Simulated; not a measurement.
A run. Input:

Input:
```yaml
crystal:
  lattice:
    - [0.0, 4.79201, 4.79201]
    - [4.79201, 0.0, 4.79201]
    - [4.79201, 4.79201, 0.0]
  atoms:
    - { symbol: C, position: [0.0, 0.0, 0.0] }
    - { symbol: C, position: [0.25, 0.25, 0.25] }
    - { symbol: C, position: [0.088554, 0.088554, 0.088554] }
    - { symbol: C, position: [0.161446, 0.161446, 0.161446] }
    - { symbol: C, position: [0.734338, 0.088554, 0.088554] }
    - { symbol: C, position: [0.515662, 0.161446, 0.161446] }
    - { symbol: C, position: [0.088554, 0.734338, 0.088554] }
    - { symbol: C, position: [0.161446, 0.515662, 0.161446] }
    - { symbol: C, position: [0.088554, 0.088554, 0.734338] }
    - { symbol: C, position: [0.161446, 0.161446, 0.515662] }
kpoints:
  mp_grid: { grid: [5, 5, 5] }
basis: { xc_grid: 2 }
hamiltonian:
  xc: pbe
  pseudopotentials: { paw: { folder: ./paw }, kind: paw }
scf:
  occupations: { method: gaussian, width: 0.05 }
relax:
  f_tol: 0.02
  max_steps: 150
  cell: {}
output: { eigenvalues: true }
```

Output (shortened):

```
Pseudopotential: C, paw, valence charge 4
Functional definition: PBE
Crystal: 10 atoms, lattice volume = 220.081 Å³
Basis set: ecut = 420 eV, 4285 PW (Γ), exchange–correlation on 96×96×96 points (8 copies of the dense FFT grid, shifted against one another)
Bands: 30, of which v1, the nominal top of the filled ones, is band 20 counted from 1 (19 counted from 0)
Symmetry: 48 space group operations
Space group: Fd-3m (ITA 227), of the structure as read, at distance tolerance 6.0e-5 Å
k-points: 10 of 125
SCF iter   1: F=—  HF=-2506.256064 eV  |F-HF|=—  |Δ(HF+E_count)|=         —  Δρ=9.65e-2  dr2=1.97e1  ethr=3.10e-3  ⟨swp⟩=6.4  Hψ=1523  notcnv=0  defer=2
preconditioner: auto → Resta (q_TF=auto, 2.053 Å⁻¹)
SCF iter   2: F=—  HF=-2498.965985 eV  |F-HF|=—  |Δ(HF+E_count)|=    7.29e0  Δρ=3.67e-2  dr2=2.81e0  ethr=3.10e-3  ⟨swp⟩=3.8  Hψ=757  notcnv=0  defer=44
SCF iter   3: F=—  HF=-2497.861912 eV  |F-HF|=—  |Δ(HF+E_count)|=    1.10e0  Δρ=6.25e-3  dr2=5.57e-2  ethr=3.10e-3  ⟨swp⟩=2.5  Hψ=519  notcnv=0  defer=44
SCF iter   4: F=—  HF=-2497.858716 eV  |F-HF|=—  |Δ(HF+E_count)|=   3.20e-3  Δρ=2.10e-3  dr2=8.81e-3  ethr=1.39e-4  ⟨swp⟩=3.3  Hψ=576  notcnv=0  defer=41
SCF iter   5: F=—  HF=-2497.859377 eV  |F-HF|=—  |Δ(HF+E_count)|=   6.61e-4  Δρ=2.47e-4  dr2=2.86e-4  ethr=2.20e-5  ⟨swp⟩=2.8  Hψ=441  notcnv=0  defer=41
SCF iter   6: F=—  HF=-2497.859220 eV  |F-HF|=—  |Δ(HF+E_count)|=   1.57e-4  Δρ=6.85e-5  dr2=1.21e-5  ethr=7.16e-7  ⟨swp⟩=3.0  Hψ=509  notcnv=0  defer=41
SCF iter   7: F=—  HF=-2497.859124 eV  |F-HF|=—  |Δ(HF+E_count)|=   9.57e-5  Δρ=9.76e-6  dr2=2.48e-7  ethr=3.03e-8  ⟨swp⟩=2.0  Hψ=507  notcnv=0  defer=41
SCF iter   8: F=-2497.859123 eV  HF=-2497.859123 eV  |F-HF|=2.85e-8  |Δ(HF+E_count)|=   1.42e-6  Δρ=1.64e-6  dr2=7.54e-9  ethr=2.50e-10  ⟨swp⟩=14.5  Hψ=1778  notcnv=0
SCF 1 converged in 8 iterations: F = -2497.859123 eV  dr2 = 7.54e-9
relax step   1: F+E_penalty+E_count = -2497.85912251 eV  Δ(F+E_penalty+E_count) = +0.000e0 eV  max|allowed force component| = 4.029e-1 eV/Å  Δτ_max = 0.0000 Å  P = +0.966 GPa  Ω = 220.081 Å³  (8 SCF iters, dr2 threshold 1.00e-7 eV, accepted)
Crystal: 10 atoms, lattice volume = 222.049 Å³
iter 1 solved again at ethr=1.49e-5 eV; its pass at ethr=3.10e-3 eV (dr2=5.96e-3 eV) is discarded
SCF iter   1: F=—  HF=-2497.878699 eV  |F-HF|=—  |Δ(HF+E_count)|=         —  Δρ=1.39e-3  dr2=5.12e-3  ethr=1.49e-5  ⟨swp⟩=2.8  Hψ=1475  notcnv=0
preconditioner: auto → Resta (q_TF=auto, 2.050 Å⁻¹)
SCF iter   2: F=—  HF=-2497.877085 eV  |F-HF|=—  |Δ(HF+E_count)|=   1.61e-3  Δρ=4.92e-4  dr2=5.59e-4  ethr=1.28e-5  ⟨swp⟩=2.0  Hψ=416  notcnv=0
SCF iter   3: F=—  HF=-2497.876871 eV  |F-HF|=—  |Δ(HF+E_count)|=   2.14e-4  Δρ=1.28e-4  dr2=3.03e-5  ethr=1.40e-6  ⟨swp⟩=2.0  Hψ=440  notcnv=0
SCF iter   4: F=—  HF=-2497.876872 eV  |F-HF|=—  |Δ(HF+E_count)|=   1.65e-6  Δρ=3.71e-5  dr2=2.57e-6  ethr=7.56e-8  ⟨swp⟩=2.1  Hψ=490  notcnv=0
SCF iter   5: F=-2497.876873 eV  HF=-2497.876873 eV  |F-HF|=1.36e-8  |Δ(HF+E_count)|=   8.71e-7  Δρ=4.31e-6  dr2=2.06e-8  ethr=2.50e-9  ⟨swp⟩=7.8  Hψ=1359  notcnv=0
SCF 2 converged in 5 iterations: F = -2497.876873 eV  dr2 = 2.06e-8
relax step   2: F+E_penalty+E_count = -2497.87687319 eV  Δ(F+E_penalty+E_count) = -1.775e-2 eV  max|allowed force component| = 8.868e-2 eV/Å  Δτ_max = 0.0032 Å  P = +0.467 GPa  Ω = 222.049 Å³  energy of the carried Pulay correction = -1.791e-3 eV  (5 SCF …
Crystal: 10 atoms, lattice volume = 223.549 Å³
Basis set: ecut = 420 eV, 4381 PW (Γ), exchange–correlation on 96×96×96 points (8 copies of the dense FFT grid, shifted against one another)
iter 1 solved again at ethr=7.50e-6 eV; its pass at ethr=3.10e-3 eV (dr2=3.00e-3 eV) is discarded
SCF iter   1: F=—  HF=-2497.879451 eV  |F-HF|=—  |Δ(HF+E_count)|=         —  Δρ=9.22e-4  dr2=2.52e-3  ethr=7.50e-6  ⟨swp⟩=1.5  Hψ=1271  notcnv=0
preconditioner: auto → Resta (q_TF=auto, 2.048 Å⁻¹)
SCF iter   2: F=—  HF=-2497.878552 eV  |F-HF|=—  |Δ(HF+E_count)|=   8.99e-4  Δρ=3.39e-4  dr2=3.76e-4  ethr=6.31e-6  ⟨swp⟩=2.3  Hψ=505  notcnv=0
SCF iter   3: F=—  HF=-2497.878329 eV  |F-HF|=—  |Δ(HF+E_count)|=   2.23e-4  Δρ=6.22e-5  dr2=7.54e-6  ethr=9.40e-7  ⟨swp⟩=2.0  Hψ=479  notcnv=0
SCF iter   4: F=-2497.878330 eV  HF=-2497.878330 eV  |F-HF|=4.74e-8  |Δ(HF+E_count)|=   7.00e-7  Δρ=8.65e-6  dr2=1.84e-7  ethr=1.37e-9  ⟨swp⟩=8.9  Hψ=1543  notcnv=0
SCF 3 converged in 4 iterations: F = -2497.878330 eV  dr2 = 1.84e-7
relax step   3: F+E_penalty+E_count = -2497.87832970 eV  Δ(F+E_penalty+E_count) = -1.457e-3 eV  max|allowed force component| = 1.830e-2 eV/Å  Δτ_max = 0.0012 Å  P = -0.048 GPa  Ω = 223.549 Å³  energy of the carried Pulay correction = -3.145e-3 eV  (4 SCF …
Crystal: 10 atoms, lattice volume = 223.549 Å³
iter 1 solved again at ethr=2.39e-7 eV; its pass at ethr=3.10e-3 eV (dr2=9.57e-5 eV) is discarded
SCF iter   1: F=—  HF=-2497.881704 eV  |F-HF|=—  |Δ(HF+E_count)|=         —  Δρ=4.31e-5  dr2=6.10e-7  ethr=2.39e-7  ⟨swp⟩=3.1  Hψ=2400  notcnv=0
preconditioner: auto → Resta (q_TF=auto, 2.048 Å⁻¹)
SCF iter   2: F=—  HF=-2497.881643 eV  |F-HF|=—  |Δ(HF+E_count)|=   6.10e-5  Δρ=2.24e-5  dr2=1.81e-7  ethr=1.52e-9  ⟨swp⟩=2.8  Hψ=514  notcnv=0
SCF iter   3: F=—  HF=-2497.881646 eV  |F-HF|=—  |Δ(HF+E_count)|=   3.26e-6  Δρ=1.36e-6  dr2=2.98e-9  ethr=4.52e-10  ⟨swp⟩=2.3  Hψ=501  notcnv=0
SCF iter   4: F=—  HF=-2497.881646 eV  |F-HF|=—  |Δ(HF+E_count)|=  4.22e-10  Δρ=3.72e-7  dr2=2.96e-10  ethr=7.44e-12  ⟨swp⟩=2.0  Hψ=500  notcnv=0
SCF iter   5: F=-2497.881646 eV  HF=-2497.881646 eV  |F-HF|=2.41e-11  |Δ(HF+E_count)|=  6.03e-10  Δρ=1.21e-7  dr2=3.14e-11  ethr=1.00e-12  ⟨swp⟩=7.6  Hψ=1302  notcnv=0
SCF 4 converged in 5 iterations: F = -2497.881646 eV  dr2 = 3.14e-11
relax step   4: F+E_penalty+E_count = -2497.88164637 eV  Δ(F+E_penalty+E_count) = -3.317e-3 eV  max|allowed force component| = 1.892e-2 eV/Å  Δτ_max = 0.0000 Å  P = -0.023 GPa  Ω = 223.549 Å³  stress off target by 2.25e-2 GPa  SCF on the basis re-selected at …
basis re-selected at this cell: Δ(F+E_penalty+E_count) = -3.317e-3 eV, ΔP = +0.026 GPa vs the last step
the relaxation is at rest under the 48 symmetry operations that the run kept from its start: a minimum is not shown …
SCF converged after 5 iterations
Stability not checked: this state was not tested for a lower state beside it, because too few of the mixer's solves of this state at the end of the SCF gave a …
Free energy (F): -2497.881646 eV
Harris-Foulkes:  -2497.881646 eV  (|F-HF|=2.41e-11)
Internal energy: -2497.881646 eV  (E = F + TS)
E sigma→0 (E₀):  -2497.881646 eV
Fermi energy:    -0.028085 eV
--- Per-component energies (eV) ---
  E_band       = -357.515446
  E_kinetic    = 863.087591
  E_local      = -3289.463045  (includes V_loc(G=0)·N_el)
  E_nonlocal   = 238.795595
  E_hartree    = 1235.986139
  E_xc         = -458.679404
  E_vxc        = -563.207716  (∫ρ·V_xc dr)
  E_paw        = -1001.276956  (= ΣΔE_a)
  E_vpaw       = -78.700432  (= ΣTr[D̂ρ^β])
  E_aug_tail   = 0.000207  (compensation charges beyond the density's cutoff)
  E_ewald      = -86.331775
  E_smearing   =  0.000000  (= −TS)
  E_closure    = 0.000000  (closes the sum)
  Σ components = -2497.881646   (vs F -2497.881646, Δ=0.00e0)
  [band-id]    e_kinetic+e_local+e_nonlocal+2·e_hartree+e_vxc+e_vpaw+e_augmentation_tail = -357.515521   (vs E_band -357.515446, Δ=-7.47e-5)
--- Forces (eV/Å), atoms counted from 1 ---
  atom   1  C      0.00000000     0.00000000     0.00000000
  atom   2  C      0.00000000     0.00000000     0.00000000
  atom   3  C      0.01892155     0.01892155     0.01892155
  atom   4  C     -0.01892155    -0.01892155    -0.01892155
  atom   5  C      0.01892155    -0.01892155    -0.01892155
  atom   6  C     -0.01892155     0.01892155     0.01892155
  atom   7  C     -0.01892155     0.01892155    -0.01892155
  atom   8  C      0.01892155    -0.01892155     0.01892155
  atom   9  C     -0.01892155    -0.01892155     0.01892155
  atom  10  C      0.01892155     0.01892155    -0.01892155
  max |Σ_I F_I| component: 2.08e-17 eV/Å
--- Stress (GPa, compression-positive) ---
       -0.022548       0.000000       0.000000
        0.000000      -0.022548       0.000000
        0.000000       0.000000      -0.022548
  P = ⅓ Tr σ = -0.0225 GPa (-0.225 kbar)
--- Band table (eV; the first three rows and the last of 10) ---
  k-point 0: bands = ["-18.5241", "-17.6703", "-14.9604", "-14.9604", "-14.9604", "-12.7582", "-10.6825", "-10.6825", "-10.6825", "-8.7019", "-8.7019", "-8.7019", "-4.3948", "-4.3948", "-3.4955", "-3.4955", "-3.4955", "-2.3684", "-2.3684", "-2.3684", …
  k-point 1: bands = ["-18.4797", "-17.7552", "-14.9629", "-14.9629", "-14.8181", "-12.9716", "-10.6517", "-10.6517", "-10.4466", "-8.8601", "-8.7497", "-8.7497", "-4.3130", "-4.3130", "-3.4695", "-3.4695", "-3.4353", "-2.5434", "-2.5434", "-2.3677", …
  k-point 2: bands = ["-18.3812", "-17.9141", "-14.9669", "-14.9669", "-14.5326", "-13.3422", "-10.5990", "-10.5990", "-9.9768", "-9.2371", "-8.8293", "-8.8293", "-4.1674", "-4.1674", "-3.3668", "-3.3668", "-3.3378", "-2.8892", "-2.8892", "-2.3665", "2.3543", …
  k-point 9: bands = ["-18.2667", "-18.0632", "-14.9751", "-14.9725", "-14.2117", "-13.7017", "-10.5272", "-10.4971", "-9.7555", "-9.3686", "-8.9746", "-8.9303", "-3.9968", "-3.8948", "-3.7230", "-3.4950", "-3.0602", "-3.0135", "-2.7408", "-2.6785", "2.3518", …
--- Relaxed structure (3 steps of the walk, 3 accepted, 1 SCFs on fresh bases) ---
  F+E_penalty+E_count = -2497.88164637 eV   max|allowed force component| = 1.892e-2 eV/Å   (the final SCF, on the basis selected at the relaxed cell)
  cell:  # Å, volume = 223.5486 Å³
    - [0.0, 4.817044302983, 4.817044302983]
    - [4.817044302983, 0.0, 4.817044302983]
    - [4.817044302983, 4.817044302983, 0.0]
  atoms:
    - { symbol: C, position: [0.0, 0.0, 0.0] }
    - { symbol: C, position: [0.25, 0.25, 0.25] }
    - { symbol: C, position: [0.08881434596247803, 0.08881434596247803, 0.08881434596247803] }
    - { symbol: C, position: [0.16118565403752197, 0.16118565403752197, 0.16118565403752197] }
    - { symbol: C, position: [0.733556962112566, 0.08881434596247806, 0.08881434596247806] }
    - { symbol: C, position: [0.5164430378874341, 0.16118565403752197, 0.161185654037522] }
    - { symbol: C, position: [0.08881434596247806, 0.733556962112566, 0.08881434596247806] }
    - { symbol: C, position: [0.16118565403752197, 0.5164430378874341, 0.161185654037522] }
    - { symbol: C, position: [0.08881434596247803, 0.08881434596247803, 0.733556962112566] }
    - { symbol: C, position: [0.16118565403752197, 0.16118565403752197, 0.5164430378874341] }
```

Cost: about 27 core-seconds (a rough figure) on shared cores.

The start of the workflow was typed in or built on a structure type. It is a hypothetical carbon network, not diamond itself: the diamond net with a C≡C pair set into every bond. The PBE relaxation kept the symmetry of its start; its stability against distortions is not shown here.

Potentials: the earlier of the program's two PAW sets.

The program is a plane-wave DFT code.
